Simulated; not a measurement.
MnPt$_{3}$:
```cif
data_MnPt3
_chemical_formula_sum 'Mn1 Pt3'
_space_group_name_H-M_alt 'P 1'
_space_group_IT_number 1
_cell_length_a 3.87324
_cell_length_b 3.87324
_cell_length_c 3.87324
_cell_angle_alpha 90.000
_cell_angle_beta 90.000
_cell_angle_gamma 90.000
loop_
_space_group_symop_operation_xyz
  'x, y, z'
loop_
_atom_site_label
_atom_site_type_symbol
_atom_site_fract_x
_atom_site_fract_y
_atom_site_fract_z
_atom_site_occupancy
Mn1 Mn 0.00000 0.00000 0.00000 1
Pt1 Pt 0.00000 0.50000 0.50000 1
Pt2 Pt 0.50000 0.00000 0.50000 1
Pt3 Pt 0.50000 0.50000 0.00000 1
```
The run is spin-polarised.

This is the PBEsol-relaxed structure.

Q: All from plane-wave PAW PBEsol, unless another level is named. Give the magnetic order.

A: ferromagnetic.

Space group Pm-3m (Cu3Au type). The first step of the workflow began from a Materials Project structure, measured or hypothetical; the Crystallography Open Database files this formula in space group No. 221, but the cells were not matched. Its standing as an ambient phase is unchecked. The cell was relaxed with PBEsol under the symmetry of its start; its stability against distortions is not shown here. Magnetic state: ferromagnetic, chosen from 4 collinear starts compared on coarse meshes (ties went to the first, and starts can fall back to one state), not a proven ground state. Spin–orbit coupling is left out wherever it is not named.

Potentials: the later of the program's two PAW sets.
